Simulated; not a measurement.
## RaCo2 in the AlB2-type structure

The computed numbers are results of PBEsol, scalar-relativistic (collinear spin) in a plane-wave PAW code at 600 eV, Γ-centred 10×10×6 mesh, 0.05 eV Gaussian smearing. The datasets are the program's generated set soft_2.

```
Ra Co
1.0
     3.97175    0.00000    0.00000
    -1.98588    3.43964    0.00000
     0.00000    0.00000    5.22004
Ra Co
1 2
Direct
  0.00000 0.00000 0.00000
  0.33333 0.66667 0.50000
  0.66667 0.33333 0.50000
```

The cell came from substitution into a structure type; no database entry of this phase was matched, which doesn't show that none exists.

Magnetic state: ferromagnetic, site spin moments Ra -0.10; Co 1.29 μB.

At this volume the pressure is -4.5 GPa, so the search was stopped short, and this level's equilibrium lies at a smaller volume.

The cell has space group P6/mmm (read at 0.01 Å). In it the stress is -4.30, -4.30, -4.83, 0.00, 0.00, 0.00 GPa, so the shape isn't fully relaxed, and the largest force component 0.000 eV/Å. Each change below starts from this cell, without further relaxation. Stress is in GPa, positive in compression, in the order xx, yy, zz, yz, xz, xy; energies are counted from the cell above and are free energies with the smearing's entropy, which match forces and stress in a metal.

**Question.** One atom was moved along a Cartesian axis, and these forces appeared. Which atom, and about how far?
| atom | Fx (eV/Å) | Fy | Fz |
| --- | --- | --- | --- |
| Ra1 | 0.013 | 0.000 | 0.000 |
| Co2 | -0.167 | 0.002 | 0.000 |
| Co3 | 0.154 | -0.002 | 0.000 |

**Answer.** Atom 2 (Co) is moved by 0.02 Å along x; the energy changes by 1.7 meV per cell.

These numbers lack spin–orbit coupling. The run wasn't fully tested for a lower electronic state. Site moments are of spin, integrated over atomic spheres. Only parallel moments were tried, so the real magnetic order may be another.

Of two timed runs behind this (inputs of 3 atoms), the shorter took 29 s of wall time and the longer 47 s, on 4 threads (processor not recorded). For example: PBEsol single point, 47 s. The program was a development build.
